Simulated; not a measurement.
Input:

VO2:
```
CELL_PARAMETERS angstrom
      4.58380     0.00000     0.00000
      0.00000     4.58380     0.00000
      0.00000     0.00000     2.83810
ATOMIC_POSITIONS crystal
  O  0.30005 0.30005 0.00000
  O  0.19995 0.80005 0.50000
  O  0.69995 0.69995 0.00000
  O  0.80005 0.19995 0.50000
  V  0.00000 0.00000 0.00000
  V  0.50000 0.50000 0.50000
```
The run is spin-polarised.

This is the PBE-relaxed structure.

### Question
All from DFT-PBE with PAW potentials, unless another level is named. Estimate the magnetic order.

### Answer
ferromagnetic.

Space group P4_2/mnm (rutile). This is a known high-temperature phase of the composition, computed here at zero pressure and temperature. The PBE relaxation kept the symmetry of its start; its stability against distortions is not shown here. The final state is ferromagnetic, chosen from 5 collinear starts compared on coarse meshes (ties went to the first, and starts can fall back to one state), not a proven ground state. No Hubbard U is applied.

Potentials: the later of the program's two PAW sets.
